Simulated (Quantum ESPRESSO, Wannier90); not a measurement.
## TaS2 monolayer, plane waves to Wannier functions

```xyz
3
Lattice="3.3376 0.0000 0.0000 -1.6688 2.8905 0.0000 0.0000 0.0000 17.1014" Properties=species:S:1:pos:R:3 pbc="T T F"
Ta    -1.6688     0.9635    -0.0008
S      0.0000     0.0000    -1.5507
S      0.0000     0.0000     1.5507
```

Structure: Materials Project mp-10014, symmetrised, not relaxed again. Level: PBEsol, spinors with spin-orbit coupling; pw.x of Quantum ESPRESSO at 47 Ry with PseudoDojo potentials, 12×12×1 k-points, Wannier90. Density: 12×12×1 mesh, cold smearing 0.01 Ry. The layer is cut from the bulk entry, unrelaxed, and repeats every 17.1 Å along c.

A tight-binding model is made by disentanglement and projection with no localisation steps (num_iter = 0), so the 22 orbitals stay atom-like: hydrogen-like Ta: d; S: p, axes along x, y, z; frozen window up to 3.00 eV relative to the Fermi level. It follows pw.x to 0.8 meV rms for states up to 1.0 eV relative to the Fermi level. Matrix elements depend on this choice of orbitals and windows.

The 45 largest hoppings ⟨m,0|H|n,R⟩ between different sites (one of each Hermitian pair; signs follow the real orbitals' lobes; the list may end inside a set of equal values):

```json
[
 {"m": "Ta1 dyz↑", "n": "S2 py↑", "R": "0 1 0", "distance of the centres (Å)": "2.40", "t (eV)": "-1.681", "Im t (eV)": "0.000"},
 {"m": "Ta1 dyz↓", "n": "S2 py↓", "R": "0 1 0", "distance of the centres (Å)": "2.40", "t (eV)": "-1.681", "Im t (eV)": "0.000"},
 {"m": "Ta1 dyz↑", "n": "S3 py↑", "R": "0 1 0", "distance of the centres (Å)": "2.41", "t (eV)": "1.678", "Im t (eV)": "0.000"},
 {"m": "Ta1 dyz↓", "n": "S3 py↓", "R": "0 1 0", "distance of the centres (Å)": "2.41", "t (eV)": "1.678", "Im t (eV)": "0.000"},
 {"m": "S3 pz↑", "n": "S2 pz↑", "R": "0 0 0", "distance of the centres (Å)": "3.24", "t (eV)": "1.145", "Im t (eV)": "0.000"},
 {"m": "S3 pz↓", "n": "S2 pz↓", "R": "0 0 0", "distance of the centres (Å)": "3.24", "t (eV)": "1.145", "Im t (eV)": "0.000"},
 {"m": "S2 px↑", "n": "Ta1 dxz↑", "R": "0 0 0", "distance of the centres (Å)": "2.42", "t (eV)": "-1.101", "Im t (eV)": "0.006"},
 {"m": "S2 px↓", "n": "Ta1 dxz↓", "R": "0 0 0", "distance of the centres (Å)": "2.42", "t (eV)": "-1.101", "Im t (eV)": "-0.006"},
 {"m": "S2 px↑", "n": "Ta1 dxz↑", "R": "1 0 0", "distance of the centres (Å)": "2.42", "t (eV)": "-1.101", "Im t (eV)": "-0.006"},
 {"m": "S2 px↓", "n": "Ta1 dxz↓", "R": "1 0 0", "distance of the centres (Å)": "2.42", "t (eV)": "-1.101", "Im t (eV)": "0.006"},
 {"m": "Ta1 dxy↑", "n": "S2 px↑", "R": "0 1 0", "distance of the centres (Å)": "2.33", "t (eV)": "-1.100", "Im t (eV)": "0.000"},
 {"m": "Ta1 dxy↓", "n": "S2 px↓", "R": "0 1 0", "distance of the centres (Å)": "2.33", "t (eV)": "-1.100", "Im t (eV)": "0.000"},
 {"m": "S3 px↑", "n": "Ta1 dxz↑", "R": "0 0 0", "distance of the centres (Å)": "2.42", "t (eV)": "1.099", "Im t (eV)": "-0.006"},
 {"m": "S3 px↓", "n": "Ta1 dxz↓", "R": "0 0 0", "distance of the centres (Å)": "2.42", "t (eV)": "1.099", "Im t (eV)": "0.006"},
 {"m": "S3 px↑", "n": "Ta1 dxz↑", "R": "1 0 0", "distance of the centres (Å)": "2.42", "t (eV)": "1.099", "Im t (eV)": "0.006"},
 {"m": "S3 px↓", "n": "Ta1 dxz↓", "R": "1 0 0", "distance of the centres (Å)": "2.42", "t (eV)": "1.099", "Im t (eV)": "-0.006"},
 {"m": "Ta1 dxy↑", "n": "S3 px↑", "R": "0 1 0", "distance of the centres (Å)": "2.33", "t (eV)": "-1.097", "Im t (eV)": "0.000"},
 {"m": "Ta1 dxy↓", "n": "S3 px↓", "R": "0 1 0", "distance of the centres (Å)": "2.33", "t (eV)": "-1.097", "Im t (eV)": "0.000"},
 {"m": "S2 py↑", "n": "Ta1 dxz↑", "R": "0 0 0", "distance of the centres (Å)": "2.44", "t (eV)": "1.004", "Im t (eV)": "0.004"},
 {"m": "S2 py↓", "n": "Ta1 dxz↓", "R": "0 0 0", "distance of the centres (Å)": "2.44", "t (eV)": "1.004", "Im t (eV)": "-0.004"},
 {"m": "S2 px↑", "n": "Ta1 dyz↑", "R": "0 0 0", "distance of the centres (Å)": "2.42", "t (eV)": "1.004", "Im t (eV)": "0.003"},
 {"m": "S2 px↓", "n": "Ta1 dyz↓", "R": "0 0 0", "distance of the centres (Å)": "2.42", "t (eV)": "1.004", "Im t (eV)": "-0.003"},
 {"m": "S2 px↑", "n": "Ta1 dyz↑", "R": "1 0 0", "distance of the centres (Å)": "2.42", "t (eV)": "-1.004", "Im t (eV)": "0.003"},
 {"m": "S2 px↓", "n": "Ta1 dyz↓", "R": "1 0 0", "distance of the centres (Å)": "2.42", "t (eV)": "-1.004", "Im t (eV)": "-0.003"},
 {"m": "S2 py↑", "n": "Ta1 dxz↑", "R": "1 0 0", "distance of the centres (Å)": "2.44", "t (eV)": "-1.004", "Im t (eV)": "0.004"},
 {"m": "S2 py↓", "n": "Ta1 dxz↓", "R": "1 0 0", "distance of the centres (Å)": "2.44", "t (eV)": "-1.004", "Im t (eV)": "-0.004"},
 {"m": "S3 py↑", "n": "Ta1 dxz↑", "R": "0 0 0", "distance of the centres (Å)": "2.44", "t (eV)": "-1.003", "Im t (eV)": "-0.004"},
 {"m": "S3 py↓", "n": "Ta1 dxz↓", "R": "0 0 0", "distance of the centres (Å)": "2.44", "t (eV)": "-1.003", "Im t (eV)": "0.004"},
 {"m": "S3 px↑", "n": "Ta1 dyz↑", "R": "0 0 0", "distance of the centres (Å)": "2.42", "t (eV)": "-1.003", "Im t (eV)": "-0.003"},
 {"m": "S3 px↓", "n": "Ta1 dyz↓", "R": "0 0 0", "distance of the centres (Å)": "2.42", "t (eV)": "-1.003", "Im t (eV)": "0.003"},
 {"m": "S3 px↑", "n": "Ta1 dyz↑", "R": "1 0 0", "distance of the centres (Å)": "2.42", "t (eV)": "1.003", "Im t (eV)": "-0.003"},
 {"m": "S3 px↓", "n": "Ta1 dyz↓", "R": "1 0 0", "distance of the centres (Å)": "2.42", "t (eV)": "1.003", "Im t (eV)": "0.003"},
 {"m": "S3 py↑", "n": "Ta1 dxz↑", "R": "1 0 0", "distance of the centres (Å)": "2.44", "t (eV)": "1.003", "Im t (eV)": "-0.004"},
 {"m": "S3 py↓", "n": "Ta1 dxz↓", "R": "1 0 0", "distance of the centres (Å)": "2.44", "t (eV)": "1.003", "Im t (eV)": "0.004"},
 {"m": "Ta1 dyz↑", "n": "S3 pz↑", "R": "0 1 0", "distance of the centres (Å)": "2.52", "t (eV)": "0.989", "Im t (eV)": "0.000"},
 {"m": "Ta1 dyz↓", "n": "S3 pz↓", "R": "0 1 0", "distance of the centres (Å)": "2.52", "t (eV)": "0.989", "Im t (eV)": "0.000"},
 {"m": "Ta1 dyz↑", "n": "S2 pz↑", "R": "0 1 0", "distance of the centres (Å)": "2.52", "t (eV)": "0.987", "Im t (eV)": "0.000"},
 {"m": "Ta1 dyz↓", "n": "S2 pz↓", "R": "0 1 0", "distance of the centres (Å)": "2.52", "t (eV)": "0.987", "Im t (eV)": "0.000"},
 {"m": "S2 py↑", "n": "Ta1 dx2-y2↑", "R": "0 0 0", "distance of the centres (Å)": "2.38", "t (eV)": "-0.970", "Im t (eV)": "-0.021"},
 {"m": "S2 py↓", "n": "Ta1 dx2-y2↓", "R": "0 0 0", "distance of the centres (Å)": "2.38", "t (eV)": "-0.970", "Im t (eV)": "0.021"},
 {"m": "S2 py↑", "n": "Ta1 dx2-y2↑", "R": "1 0 0", "distance of the centres (Å)": "2.38", "t (eV)": "-0.970", "Im t (eV)": "0.021"},
 {"m": "S2 py↓", "n": "Ta1 dx2-y2↓", "R": "1 0 0", "distance of the centres (Å)": "2.38", "t (eV)": "-0.970", "Im t (eV)": "-0.021"},
 {"m": "S3 py↑", "n": "Ta1 dx2-y2↑", "R": "0 0 0", "distance of the centres (Å)": "2.38", "t (eV)": "-0.968", "Im t (eV)": "-0.021"},
 {"m": "S3 py↓", "n": "Ta1 dx2-y2↓", "R": "0 0 0", "distance of the centres (Å)": "2.38", "t (eV)": "-0.968", "Im t (eV)": "0.021"},
 {"m": "S3 py↑", "n": "Ta1 dx2-y2↑", "R": "1 0 0", "distance of the centres (Å)": "2.38", "t (eV)": "-0.968", "Im t (eV)": "0.021"}
]
```
